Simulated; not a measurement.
**Several inputs for Th4H15**

Cell: a structure deposited in the COD, taken as it stands.

```cif
data_Th4H15
_symmetry_space_group_name_H-M 'I-43d'
_symmetry_Int_Tables_number 220
_cell_length_a 9.1100
_cell_length_b 9.1100
_cell_length_c 9.1100
_cell_angle_alpha 90.000
_cell_angle_beta 90.000
_cell_angle_gamma 90.000
loop_
_atom_site_label
_atom_site_type_symbol
_atom_site_symmetry_multiplicity
_atom_site_Wyckoff_symbol
_atom_site_fract_x
_atom_site_fract_y
_atom_site_fract_z
Th Th 16 c 0.2066 0.2066 0.2066
H9 H 12 a 0.3750 0.0000 0.2500
H15 H 48 e 0.3706 0.2155 0.4048
```

One atom of each set is listed; the run and its k-mesh use a cell of 38 atoms with edges of 7.89, 7.89, 7.89 Å.

Reference run. All values are calculated (DFT, PBE, plane waves and PAW, scalar-relativistic, 420 eV cutoff, Γ-centred 5×5×5 k-points, Fermi–Dirac smearing 0.05 eV), not measured.

It gives V_zz (10²¹ V/m²) Th -3.60 (η 0.00), H15 -0.47 (η 0.51), among others. Each of these runs changes the input as listed (caps on SCF iterations aside):

A. hamiltonian.xc: pbe → r2scan; hamiltonian.hubbard: not typed → {sites: [{species: Th, l: f, u_eff: 6.0}], double_counting: fll}
B. kpoints.mp_grid.grid: [5, 5, 5] → [3, 3, 3]; scf.convergence.dr2_threshold: not typed → 1e-06; scf.mixing.preconditioner: not typed → resta

Task: Which of these changes matter for the gradients?

Result: 

```
run   Th V_zz (η)  H15 V_zz (η)  largest change of a gradient tensor, all atoms                                                note
  A  -2.48 (0.00)  -0.48 (0.54)                                            1.13  converged; another functional; cutoff taken 500 eV
  B  -3.64 (0.00)  -0.47 (0.51)                                            0.03        converged; mesh coarser than the reference's
```

Run A moves them most, on Th (V_zz from -3.60 to -2.48).

Run A changes hamiltonian.xc, hamiltonian.hubbard together, so the table can't tell their shares apart.

Run B changes kpoints.mp_grid.grid, scf.convergence.dr2_threshold together, so the table can't tell their shares apart.

On the reference run: The values hang on the deposited positions: relaxing the atoms moves V_zz on Th from -3.60 to -8.40. Spin–orbit coupling is left out, which shifts gradients on Th by tens of per cent.

Timing: 4 timed runs behind this (inputs of 38 atoms) needed 14 s to 2.2 min of wall time each, on one thread of Intel Xeon 6975P-C (Granite Rapids). Launch command: `dft run input.yaml --threads 1 --pin off --max-ram 3072MiB --backend cpu --events-out ev --progress --plain --runs-dir out`. The hosts were shared, and the program was a development build.
